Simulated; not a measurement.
Input:

Input:
```yaml
crystal:
  lattice:
    - [5.23212, 0.0, 0.0]
    - [0.0, 5.04113, 0.0]
    - [0.0, 0.0, 5.05009]
  atoms:
    - { symbol: Ta, position: [0.03, 0.267, 0.25] }
    - { symbol: Ta, position: [0.97, 0.733, 0.75] }
    - { symbol: Ta, position: [0.53, 0.733, 0.25] }
    - { symbol: Ta, position: [0.47, 0.267, 0.75] }
    - { symbol: O, position: [0.361, 0.068, 0.106] }
    - { symbol: O, position: [0.639, 0.932, 0.606] }
    - { symbol: O, position: [0.861, 0.932, 0.106] }
    - { symbol: O, position: [0.139, 0.068, 0.606] }
    - { symbol: N, position: [0.229, 0.537, 0.0] }
    - { symbol: N, position: [0.771, 0.463, 0.5] }
    - { symbol: N, position: [0.729, 0.463, 0.0] }
    - { symbol: N, position: [0.271, 0.537, 0.5] }
kpoints:
  mp_grid: { grid: [5, 5, 5] }
basis: { xc_grid: 2 }
hamiltonian:
  xc: pbe
  pseudopotentials: { paw: { folder: ./paw }, kind: paw }
scf:
  occupations: { method: gaussian, width: 0.05 }
relax:
  f_tol: 0.02
  max_steps: 150
  cell: {}
output: { eigenvalues: true }
```

Output (shortened):

```
Pseudopotential: Ta, paw, valence charge 13
Pseudopotential: O, paw, valence charge 6
Pseudopotential: N, paw, valence charge 5
Functional definition: PBE
Crystal: 12 atoms, lattice volume = 133.200 Å³
Basis set: ecut = 420 eV, 2597 PW (Γ), exchange–correlation on 72×72×72 points (8 copies of the dense FFT grid, shifted against one another)
Bands: 60, of which v1, the nominal top of the filled ones, is band 48 counted from 1 (47 counted from 0)
Symmetry: 4 space group operations
Space group: Pca21 (ITA 29), of the structure as read, at distance tolerance 5.1e-5 Å
k-points: 27 of 125 (time reversal used)
SCF 1 converged in 9 iterations: F = -43550.152206 eV  dr2 = 8.67e-8
relax step   1: F+E_penalty+E_count = -43550.15220640 eV  Δ(F+E_penalty+E_count) = +0.000e0 eV  max|allowed force component| = 3.249e0 eV/Å  Δτ_max = 0.0000 Å  P = -12.172 GPa  Ω = 133.200 Å³  (9 SCF iters, dr2 threshold 1.00e-7 eV, accepted)
Crystal: 12 atoms, lattice volume = 125.133 Å³
Basis set: ecut = 420 eV, 2461 PW (Γ), exchange–correlation on 72×72×72 points (8 copies of the dense FFT grid, shifted against one another)
SCF 2 converged in 7 iterations: F = -43550.862207 eV  dr2 = 7.15e-7
relax step   2: F+E_penalty+E_count = -43550.86220727 eV  Δ(F+E_penalty+E_count) = -7.100e-1 eV  max|allowed force component| = 1.479e0 eV/Å  Δτ_max = 0.1251 Å  P = +4.730 GPa  Ω = 125.133 Å³  energy of the carried Pulay correction = +1.989e-2 eV  (7 SCF …
Crystal: 12 atoms, lattice volume = 127.297 Å³
Basis set: ecut = 420 eV, 2497 PW (Γ), exchange–correlation on 72×72×72 points (8 copies of the dense FFT grid, shifted against one another)
SCF 3 converged in 7 iterations: F = -43551.061361 eV  dr2 = 6.58e-8
relax step   3: F+E_penalty+E_count = -43551.06136086 eV  Δ(F+E_penalty+E_count) = -1.992e-1 eV  max|allowed force component| = 2.938e-1 eV/Å  Δτ_max = 0.0435 Å  P = -0.591 GPa  Ω = 127.297 Å³  energy of the carried Pulay correction = +1.444e-2 eV  (7 SCF …
Crystal: 12 atoms, lattice volume = 126.322 Å³
Basis set: ecut = 420 eV, 2465 PW (Γ), exchange–correlation on 72×72×72 points (8 copies of the dense FFT grid, shifted against one another)
SCF 4 converged in 6 iterations: F = -43551.108378 eV  dr2 = 1.03e-6
relax step   4: F+E_penalty+E_count = -43551.10837785 eV  Δ(F+E_penalty+E_count) = -4.702e-2 eV  max|allowed force component| = 1.604e-1 eV/Å  Δτ_max = 0.0608 Å  P = +1.731 GPa  Ω = 126.322 Å³  energy of the carried Pulay correction = +1.689e-2 eV  (6 SCF …
Crystal: 12 atoms, lattice volume = 127.741 Å³
Basis set: ecut = 420 eV, 2493 PW (Γ), exchange–correlation on 72×72×72 points (8 copies of the dense FFT grid, shifted against one another)
SCF 5 converged in 6 iterations: F = -43551.114085 eV  dr2 = 4.03e-7
relax step   5: F+E_penalty+E_count = -43551.11408518 eV  Δ(F+E_penalty+E_count) = -5.707e-3 eV  max|allowed force component| = 1.569e-1 eV/Å  Δτ_max = 0.0198 Å  P = -1.230 GPa  Ω = 127.741 Å³  energy of the carried Pulay correction = +1.333e-2 eV  (6 SCF …
Crystal: 12 atoms, lattice volume = 127.181 Å³
Basis set: ecut = 420 eV, 2473 PW (Γ), exchange–correlation on 72×72×72 points (8 copies of the dense FFT grid, shifted against one another)
SCF 6 converged in 6 iterations: F = -43551.120680 eV  dr2 = 5.76e-8
relax step   6: F+E_penalty+E_count = -43551.12067990 eV  Δ(F+E_penalty+E_count) = -6.595e-3 eV  max|allowed force component| = 4.675e-2 eV/Å  Δτ_max = 0.0036 Å  P = +0.049 GPa  Ω = 127.181 Å³  energy of the carried Pulay correction = +1.473e-2 eV  (6 SCF …
Crystal: 12 atoms, lattice volume = 127.177 Å³
SCF 7 converged in 5 iterations: F = -43551.121264 eV  dr2 = 6.44e-8
relax step   7: F+E_penalty+E_count = -43551.12126350 eV  Δ(F+E_penalty+E_count) = -5.836e-4 eV  max|allowed force component| = 2.357e-2 eV/Å  Δτ_max = 0.0048 Å  P = +0.027 GPa  Ω = 127.177 Å³  energy of the carried Pulay correction = +1.474e-2 eV  (5 SCF …
Crystal: 12 atoms, lattice volume = 127.184 Å³
SCF 8 converged in 5 iterations: F = -43551.121369 eV  dr2 = 3.20e-8
relax step   8: F+E_penalty+E_count = -43551.12136870 eV  Δ(F+E_penalty+E_count) = -1.052e-4 eV  max|allowed force component| = 1.176e-2 eV/Å  Δτ_max = 0.0037 Å  P = -0.038 GPa  Ω = 127.184 Å³  energy of the carried Pulay correction = +1.472e-2 eV  (5 SCF …
Crystal: 12 atoms, lattice volume = 127.178 Å³
SCF 9 converged in 5 iterations: F = -43551.121444 eV  dr2 = 2.57e-9
relax step   9: F+E_penalty+E_count = -43551.12144374 eV  Δ(F+E_penalty+E_count) = -7.503e-5 eV  max|allowed force component| = 4.293e-4 eV/Å  Δτ_max = 0.0014 Å  P = +0.002 GPa  Ω = 127.178 Å³  energy of the carried Pulay correction = +1.473e-2 eV  (5 SCF …
Crystal: 12 atoms, lattice volume = 127.178 Å³
SCF 10 converged in 6 iterations: F = -43551.110335 eV  dr2 = 1.06e-10
relax step  10: F+E_penalty+E_count = -43551.11033547 eV  Δ(F+E_penalty+E_count) = +1.111e-2 eV  max|allowed force component| = 3.553e-4 eV/Å  Δτ_max = 0.0000 Å  P = -0.166 GPa  Ω = 127.178 Å³  stress off target by 2.08e-1 GPa  SCF on the basis re-selected at …
Crystal: 12 atoms, lattice volume = 127.078 Å³
SCF 11 converged in 4 iterations: F = -43551.110620 eV  dr2 = 5.31e-8
relax step  11: F+E_penalty+E_count = -43551.11061962 eV  Δ(F+E_penalty+E_count) = -2.841e-4 eV  max|allowed force component| = 1.034e-2 eV/Å  Δτ_max = 0.0010 Å  P = +0.051 GPa  Ω = 127.078 Å³  energy of the carried Pulay correction = +2.500e-4 eV  (4 SCF …
Crystal: 12 atoms, lattice volume = 127.100 Å³
SCF 12 converged in 4 iterations: F = -43551.110578 eV  dr2 = 4.22e-9
relax step  12: F+E_penalty+E_count = -43551.11057760 eV  Δ(F+E_penalty+E_count) = +4.202e-5 eV  max|allowed force component| = 5.596e-4 eV/Å  Δτ_max = 0.0003 Å  P = -0.001 GPa  Ω = 127.100 Å³  energy of the carried Pulay correction = +1.971e-4 eV  (4 SCF …
Crystal: 12 atoms, lattice volume = 127.100 Å³
SCF 13 converged in 4 iterations: F = -43551.110380 eV  dr2 = 7.19e-11
relax step  13: F+E_penalty+E_count = -43551.11038009 eV  Δ(F+E_penalty+E_count) = +1.975e-4 eV  max|allowed force component| = 5.869e-4 eV/Å  Δτ_max = 0.0000 Å  P = -0.003 GPa  Ω = 127.100 Å³  stress off target by 3.98e-3 GPa  SCF on the basis re-selected at …
SCF converged after 4 iterations
Stability not checked: this state was not tested for a lower state beside it, because too few of the mixer's solves of this state at the end of the SCF gave a …
Free energy (F): -43551.110380 eV
Harris-Foulkes:  -43551.110380 eV  (|F-HF|=1.46e-11)
Internal energy: -43551.110380 eV  (E = F + TS)
E sigma→0 (E₀):  -43551.110380 eV
Fermi energy:    14.617567 eV
--- Per-component energies (eV) ---
  E_band       = -461.881149
  E_kinetic    = 2745.939159
  E_local      = -4204.423853  (includes V_loc(G=0)·N_el)
  E_nonlocal   = 310.323990
  E_hartree    = 1475.298641
  E_xc         = -1805.923532
  E_vxc        = -1597.283971  (∫ρ·V_xc dr)
  E_paw        = -34382.241276  (= ΣΔE_a)
  E_vpaw       = -667.040850  (= ΣTr[D̂ρ^β])
  E_aug_tail   = 0.007012  (compensation charges beyond the density's cutoff)
  E_ewald      = -7690.090522
  E_smearing   =  0.000000  (= −TS)
  E_closure    = 0.000000  (closes the sum)
  Σ components = -43551.110380   (vs F -43551.110380, Δ=0.00e0)
--- Forces (eV/Å), atoms counted from 1 ---
  atom   1  Ta     0.00044333    -0.00058690    -0.00021966
  atom   2  Ta    -0.00044333     0.00058690    -0.00021966
  atom   3  Ta     0.00044333     0.00058690    -0.00021966
  atom   4  Ta    -0.00044333    -0.00058690    -0.00021966
  atom   5  O     -0.00025022    -0.00003371     0.00007560
  atom   6  O      0.00025022     0.00003371     0.00007560
  atom   7  O     -0.00025022     0.00003371     0.00007560
  atom   8  O      0.00025022    -0.00003371     0.00007560
  atom   9  N      0.00004962     0.00009582     0.00014379
  atom  10  N     -0.00004962    -0.00009582     0.00014379
  atom  11  N      0.00004962    -0.00009582     0.00014379
  atom  12  N     -0.00004962     0.00009582     0.00014379
  max |Σ_I F_I| component: 1.10e-6 eV/Å
--- Stress (GPa, compression-positive) ---
       -0.003494       0.000000       0.000000
        0.000000      -0.000738       0.000000
        0.000000       0.000000      -0.003983
  P = ⅓ Tr σ = -0.0027 GPa (-0.027 kbar)
--- Band table (eV; the first three rows and the last of 27) ---
  k-point 0: bands = ["-54.3480", "-54.3324", "-54.3311", "-54.3290", "-21.0397", "-21.0219", "-21.0004", "-20.8598", "-20.8421", "-20.8360", "-20.8246", "-20.7694", "-20.7549", "-20.7371", "-20.6878", "-20.6841", "-4.7183", "-3.7179", "-3.6015", "-3.4958", …
  k-point 1: bands = ["-54.3464", "-54.3327", "-54.3321", "-54.3293", "-21.0256", "-21.0023", "-20.9898", "-20.8729", "-20.8513", "-20.8362", "-20.8352", "-20.7568", "-20.7562", "-20.7378", "-20.7086", "-20.6899", "-4.6036", "-3.7898", "-3.5838", "-3.4975", …
  k-point 2: bands = ["-54.3422", "-54.3370", "-54.3312", "-54.3302", "-20.9921", "-20.9726", "-20.9596", "-20.9157", "-20.8529", "-20.8367", "-20.8346", "-20.7984", "-20.7444", "-20.7396", "-20.7192", "-20.7044", "-4.3186", "-4.0048", "-3.5444", "-3.5109", …
  k-point 26: bands = ["-54.3379", "-54.3352", "-54.3345", "-54.3329", "-21.0237", "-21.0185", "-21.0109", "-21.0005", "-20.7856", "-20.7763", "-20.7678", "-20.7575", "-20.7451", "-20.7344", "-20.7291", "-20.7257", "-3.9702", "-3.7987", "-3.7893", "-3.6593", …
--- Relaxed structure (11 steps of the walk, 11 accepted, 2 SCFs on fresh bases) ---
  F+E_penalty+E_count = -43551.11038009 eV   max|allowed force component| = 5.869e-4 eV/Å   (the final SCF, on the basis selected at the relaxed cell)
  cell:  # Å, volume = 127.0997 Å³
    - [5.154685240847712, 0.0, 0.0]
    - [0.0, 4.901990441852123, 0.0]
    - [0.0, 0.0, 5.030020475678583]
  atoms:
    - { symbol: Ta, position: [0.028380607607349888, 0.2843693374138091, 0.23943301435398687] }
    - { symbol: Ta, position: [0.9716193923926498, 0.7156306625861908, 0.7394330143539868] }
    - { symbol: Ta, position: [0.5283806076073501, 0.7156306625861908, 0.23943301435398687] }
    - { symbol: Ta, position: [0.47161939239265005, 0.2843693374138091, 0.7394330143539868] }
    - { symbol: O, position: [0.37150449975124644, 0.06570124206515308, 0.12238168763714964] }
    - { symbol: O, position: [0.6284955002487537, 0.934298757934847, 0.6223816876371495] }
    - { symbol: O, position: [0.8715044997512463, 0.934298757934847, 0.12238168763714964] }
    - { symbol: O, position: [0.12849550024875359, 0.06570124206515308, 0.6223816876371495] }
    - { symbol: N, position: [0.23267994862409064, 0.5401705406909487, -0.005814701991136556] }
    - { symbol: N, position: [0.7673200513759094, 0.45982945930905134, 0.4941852980088635] }
    - { symbol: N, position: [0.7326799486240908, 0.45982945930905134, -0.005814701991136556] }
    - { symbol: N, position: [0.2673200513759094, 0.5401705406909487, 0.4941852980088635] }
```

Cost: around 4 core-minutes (rough) on shared cores.

Space group Pca2_1. The start of the workflow was typed in or built on a structure type; neither database checked (COD, Materials Project) lists it. COD files the formula under space group No. 12, 14, 191. Whether it is the stable phase at ambient conditions was not checked. The cell was relaxed with PBE under the symmetry of its start; its stability against distortions is not shown here. No spin polarisation was allowed. Spin–orbit coupling is left out wherever it is not named.

Potentials: the earlier of the program's two PAW sets.

The program is a plane-wave DFT code.
